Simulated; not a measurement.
**Calculated with an electronic-structure code: Hf2Ge, relaxation**

The input file (plane waves):

```yaml
crystal:
  lattice:
    - [0.0, 3.342631, 3.342631]
    - [3.342631, 0.0, 3.342631]
    - [3.342631, 3.342631, 0.0]
  atoms:
    - { symbol: Ge, position: [0.0, 0.0, 0.0] }
    - { symbol: Hf, position: [0.25, 0.25, 0.25] }
    - { symbol: Hf, position: [0.75, 0.75, 0.75] }
  symmetry: { tolerance: 0.0003 }
kpoints:
  mp_grid: { grid: [8, 8, 8], shift: [0, 0, 0] }
magnetization:
  spin_polarized: false
scf:
  occupations: { method: cold, width: 0.2726 }
  lower_state_search: "off"
hamiltonian:
  pseudopotentials: { kind: paw }
  xc: r2scan
basis:
  ecutwfc: 500
  fft_grid_basis: typed
relax:
  max_steps: 40
  cell: { p_target: 0.0 }
output:
  forces: true
  stress: true
  eigenvalues: true
  bader: true
  populations: true
  elf: true
  write_potential: true
  volumetric_format: npy
  dos:
    e_range: [-12, 8]
    de: 0.05
    projected: { site_lists: { Ge: [Ge], Hf: [Hf] } }
checkpoint:
  read: saved_state
```

Launch command:

```bash
dft run input.yaml --threads 2 --pin off --max-ram 3584MiB --backend cpu --events-out ev --progress --plain --runs-dir out
```

Origin of the cell: a known structure type with other elements, at an estimated volume, so it need not be a known compound.

The saved state is a converged single point of the same cell.

Steps («new basis» is an SCF on plane waves selected anew at the same cell):

```
step  ΔF (meV/atom)  max force component (eV/Å)  P (GPa)  volume (Å³)  SCF iterations   step was
   1            0.0                       0.000   -13.85        74.70               6   accepted
   2         -179.7                       0.000    -0.97        64.30              10   accepted
   3         -180.2                       0.000     0.27        63.63               7   accepted
   4         -180.2                       0.000     0.00        63.77               5   accepted
   5         -179.9                       0.000    -0.02        63.77               8  new basis
```

Before:

Space group Fm-3m (No. 225); the run's cell has a = 4.727 Å, b = 4.727 Å, c = 4.727 Å, α = 60.00°, β = 60.00°, γ = 60.00°. Shortest distances: Ge–Hf 2.89 Å, Hf–Hf 3.34 Å.

After:

Space group Fm-3m (No. 225); the run's cell has a = 4.485 Å, b = 4.485 Å, c = 4.485 Å, α = 60.00°, β = 60.00°, γ = 60.00°. Shortest distances: Ge–Hf 2.75 Å, Hf–Hf 3.17 Å.

```
CELL_PARAMETERS angstrom
0.00000 3.17103 3.17103
3.17103 0.00000 3.17103
3.17103 3.17103 0.00000
ATOMIC_POSITIONS crystal
Ge 0.00000 0.00000 0.00000
Hf 0.25000 0.25000 0.25000
Hf 0.75000 0.75000 0.75000
```

```
Free energy lowered by  : 179.9 meV/atom
Volume change           : -14.62 %
Final pressure          : -0.02 GPa
Relaxation steps listed : 5
```

Caveats: no moments, though an odd count or open d shells may carry them; no spin-orbit coupling, though heavy elements are present; the relaxation held the start's symmetry, so the end may be a saddle point; wide smearing.

Time: 47 s on 2 threads of Arm Neoverse V1, on a shared host, peak memory 0.66 GiB, from a saved density.
